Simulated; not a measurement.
SrGa2H2:
Space group P-3m1 (No. 164); a = b = 4.419 Å, c = 4.724 Å, α = β = 90.00°, γ = 120.00°

```
atom  site  symmetry       x       y       z
----  ----  --------  ------  ------  ------
Ga      2d       3m.  0.3333  0.6667  0.4657
H       2d       3m.  0.3333  0.6667  0.1049
Sr      1a      -3m.  0.0000  0.0000  0.0000
```

Relaxed at zero pressure with plane-wave PAW PBE.

### Question
The volume is raised by 9 % and shape and atoms relax at that volume. What pressure results, and how do the axes share the change?

### Answer
-3.0 GPa; a 2.0 %, b 2.0 %, c 4.7 %; the energy rises by 15 meV/atom.

### Question
Give the new structure.

### Answer

Space group P-3m1 (No. 164); a = b = 4.508 Å, c = 4.948 Å, α = β = 90.00°, γ = 120.00°

| atom | site | symmetry | x | y | z |
|---|---|---|---|---|---|
| Ga | 2d | 3m. | 0.3333 | 0.6667 | 0.4662 |
| H | 2d | 3m. | 0.3333 | 0.6667 | 0.1185 |
| Sr | 1a | -3m. | 0.0000 | 0.0000 | 0.0000 |

The phase is kept; no other phase was compared at this pressure.

The workflow started from an entry of the Crystallography Open Database (COD). Its standing as an ambient phase is unchecked. The cell was relaxed with PBE under the symmetry of its start; whether a distortion lowers the energy is not shown.

Potentials: the later of the program's two PAW sets.
